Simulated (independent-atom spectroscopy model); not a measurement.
# X-ray reflectivity of Ir / MoSe₂ / Pd / NbN / Si

Calculated: specular X-ray reflectivity by Parratt recursion with Névot-Croce roughness and Henke factors; no beam divergence or background; θ is the grazing angle of incidence, not 2θ. Photon energy 6930.3 eV; layers from the top.

```
layer  density (g/cm³)  thickness (nm)  roughness of its top (nm)
   Ir            22.37            2.54                       0.21
MoSe₂             6.59             1.6                       0.53
   Pd            11.42            8.71                       0.53
  NbN              7.7            24.5                       0.59
   Si             2.33       substrate                       0.52
```

| θ (°) | log₁₀ R |
| --- | --- |
| 0.08 | -0.01 |
| 0.11 | -0.02 |
| 0.14 | -0.02 |
| 0.17 | -0.03 |
| 0.2 | -0.04 |
| 0.23 | -0.04 |
| 0.26 | -0.05 |
| 0.29 | -0.06 |
| 0.32 | -0.06 |
| 0.35 | -0.07 |
| 0.38 | -0.09 |
| 0.41 | -0.10 |
| 0.44 | -0.12 |
| 0.47 | -0.16 |
| 0.5 | -0.21 |
| 0.53 | -0.31 |
| 0.56 | -0.43 |
| 0.59 | -0.58 |
| 0.62 | -0.90 |
| 0.65 | -0.94 |
| 0.68 | -0.93 |
| 0.71 | -1.04 |
| 0.74 | -0.95 |
| 0.77 | -0.90 |
| 0.8 | -1.01 |
| 0.83 | -1.15 |
| 0.86 | -1.13 |
| 0.89 | -1.15 |
| 0.92 | -1.31 |
| 0.95 | -1.40 |
| 0.98 | -1.32 |
| 1.01 | -1.29 |
| 1.04 | -1.37 |
| 1.07 | -1.44 |
| 1.1 | -1.39 |
| 1.13 | -1.37 |
| 1.16 | -1.47 |
| 1.19 | -1.60 |
| 1.22 | -1.64 |
| 1.25 | -1.63 |
| 1.28 | -1.71 |
| 1.31 | -1.87 |
| 1.34 | -1.94 |
| 1.37 | -1.89 |
| 1.4 | -1.90 |
| 1.43 | -2.01 |
| 1.46 | -2.11 |
| 1.49 | -2.09 |
| 1.52 | -2.08 |
| 1.55 | -2.18 |
| 1.58 | -2.36 |
| 1.61 | -2.46 |
| 1.64 | -2.46 |
| 1.67 | -2.54 |
| 1.7 | -2.75 |
| 1.73 | -2.94 |
| 1.76 | -2.90 |
| 1.79 | -2.87 |
| 1.82 | -3.01 |
| 1.85 | -3.21 |

The reflectivity stays below one half from 0.53° on. Away from its ends the grid shows 6 minima deeper than 0.02 in log₁₀ R, and log₁₀ R is -3.2 at 1.85°.
